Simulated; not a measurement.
An input:

Input:
```yaml
crystal:
  lattice:
    - [4.2542496903, 0.0, 0.0]
    - [0.0, 4.2542496903, 0.0]
    - [0.0, 0.0, 11.9235136309]
  atoms:
    - { symbol: Zn, position: [0.5, 0.0, 0.8977518217] }
    - { symbol: S, position: [0.0, 0.0, 0.0] }
    - { symbol: Zn, position: [0.0, 0.5, 0.1022481783] }
    - { symbol: Te, position: [0.5, 0.5, 0.2345913774] }
    - { symbol: Zn, position: [0.5, 0.0, 0.3668920071] }
    - { symbol: Te, position: [0.0, 0.0, 0.5] }
    - { symbol: Zn, position: [0.0, 0.5, 0.6331079929] }
    - { symbol: Te, position: [0.5, 0.5, 0.7654086226] }
kpoints:
  mp_grid: { grid: [7, 7, 3] }
basis: { xc_grid: 2 }
hamiltonian:
  xc: pbe
  pseudopotentials: { paw: { folder: ./paw }, kind: paw }
scf:
  occupations: { method: gaussian, width: 0.01 }
relax:
  f_tol: 0.01
  max_steps: 60
  cell: { stress_tol: 0.008 }
output: { eigenvalues: true }
```

### Question
How many symmetry operations and irreducible k-points will the run report?

### Answer
8 operations, 20 of 147 k-points.

### Question
With a cutoff of 420 eV, how many plane waves at Γ?

### Answer
4223.

It took around 2.1 core-minutes (rough) on shared server cores.

Space group P-4m2. The start of the workflow was typed in or built on a structure type; neither database checked (COD, Materials Project) lists it. Whether it is the stable phase at ambient conditions was not checked. The PBE relaxation kept the symmetry of its start; whether a distortion lowers the energy is not shown. Spin–orbit coupling is left out wherever it is not named.

Potentials: the earlier of the program's two PAW sets.

The program is a plane-wave DFT code.
